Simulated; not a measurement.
## Zone-centre phonons of CuSn at 5 GPa: input and output

The calculation used an electronic-structure code, DFT PBEsol, scalar-relativistic, plane waves, PAW.

Launched with:
```bash
dft run input.yaml --threads 2 --pin off --max-ram 7168MiB --backend cpu --events-out ev --progress --plain --runs-dir out
```

Input (bare energies are in eV):
```yaml
crystal:
  lattice:
    - [4.0521366444, 0.0, 0.0]
    - [-2.0260683222, 3.5092532736, 0.0]
    - [0.0, 0.0, 4.9067536735]
  atoms:
    - { symbol: Cu, position: [0.0, 0.0, 0.0] }
    - { symbol: Cu, position: [0.0, 0.0, 0.5] }
    - { symbol: Sn, position: [0.3333333333, 0.6666666667, 0.25] }
    - { symbol: Sn, position: [0.6666666667, 0.3333333333, 0.75] }
basis:
  ecutwfc: 420
kpoints:
  mp_grid: { grid: [12, 12, 8] }
hamiltonian:
  xc: pbesol
scf:
  occupations: { method: fermi_dirac, width: 0.15 }
output:
  eigenvalues: true
phonons:
  method: dfpt
  eigenvectors: true
```

The end of the output:
```
--- Phonons (Γ-DFPT): 4 representative perturbations + reference, on 320 of 1152 k-points (Σ response iterations 14) ---
  k mesh reduced under 2 symmetry operations, with k and −k counted as one. Each operation leaves every solved perturbation unchanged. A smaller set is not used because it would not reduce the number of displacements ...
  ASR residual: 3.575e-4 → 0.000e0 eV/Å²; symmetrization residual: 2.242e-5 eV/Å²
  ASR residual per site (eV/Å²): 3.58e-4 3.58e-4 1.07e-4 1.07e-4
  Γ frequencies (cm⁻¹): 0.00 0.00 0.00 129.06 129.06 129.17 143.70 143.70 145.26 204.11 204.11 261.29
  non-analytic LO–TO correction: not included (Born effective charges unavailable; polar crystals: no LO–TO splitting at Γ)
```

It took 4.9 min on 2 threads of Arm Neoverse V2, with other jobs on the host, peak memory 3 GiB.

In a metal, frequencies and elastic constants depend on the k mesh and the smearing, soft modes and shear constants most. Other phases may be more stable at this pressure.